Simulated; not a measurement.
Si (diamond, Fd-3m) at seven volumes, the unnamed program at the r²SCAN level (PAW), scaled uniformly. One row is withheld.

| V (Å³/atom) | P (GPa) | gap on the k-mesh (eV) |
|---|---|---|
| 18.356 | ? | ? |
| 18.961 | 6.82 | 0.67 |
| 19.567 | 3.15 | 0.73 |
| 20.172 | 0.00 | 0.78 |
| 20.777 | -2.70 | 0.84 |
| 21.382 | -5.00 | 0.88 |
| 21.987 | -6.95 | 0.93 |

Q: Fit the shown pressures and predict the withheld one.

A: P = (3/2)B₀(x^(7/2) − x^(5/2))[1 + (3/4)(B′ − 4)(x − 1)] with x = (V₀/V)^(2/3). Least squares on the six rows gives V₀ = 20.171 Å³/atom, B₀ = 96.8 GPa, B′ = 4.22. At V = 18.356, x = 1.0649 and P = 11.14 GPa. The run itself gave 11.12 GPa.

Q: Do the same for the gap.

A: A parabola in y = ln(V/V₀) gives E_g = 0.78 + (1.8)y + (-1)y² eV; at y = -0.0943 that is 0.60 eV. The run gave 0.60 eV.

Symmetry was held in the r²SCAN relaxation; phonons on a q-mesh show no instability.

Potentials: the later of the program's two PAW sets.
